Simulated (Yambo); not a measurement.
Yambo run on MoSe2 (space group R3m, No. 160). The wavefunctions are PBE (stringent potentials; Quantum ESPRESSO, PseudoDojo norm-conserving, 104 Ry, scalar-relativistic) ones on a 4×4×4 mesh (31 occupied bands); a = b = c = 6.6018 Å, α = β = γ = 28.80°.

Yambo input:

```
rim_cut
HF_and_locXC
RandQpts= 1000000
RandGvec= 1 Ry
EXXRLvcs= 104 Ry
VXCRLvcs= 416 Ry
% QPkrange
 1 | 1 | 31 | 32 |
 6 | 6 | 31 | 32 |
 7 | 7 | 31 | 32 |
 13 | 13 | 31 | 32 |
%
```

k points by index: 1 = Γ, 6 = (0, 0.25, -0.25), 7 = F, 13 = Z.

Table of the .hf output:

```
#    K-point    Band    Eo [eV]    Ehf [eV]    Vxc [eV]    Vnlxc [eV]
#
    1    31    -0.660163    -2.525095    -15.02062    -16.88555
    1    32    2.334200    6.601059    -16.36645    -12.09959
    6    31    -0.825965    -1.637122    -16.29803    -17.10919
    6    32    1.028536    5.029510    -16.32660    -12.32563
    7    31    -1.117620    -2.488780    -14.71902    -16.09018
    7    32    1.477649    6.329755    -18.48032    -13.62821
    13    31    0.000000    -0.442628    -17.03334    -17.47596
    13    32    2.501501    6.808172    -16.44195    -12.13528
```
Exchange alone, without screening.

Spin-orbit coupling is not included.

Geometry relaxed with PBE+D3(BJ).

This is not the ordinary phase of the substance; no match was found in the copy of COD used, and its stability was not checked.
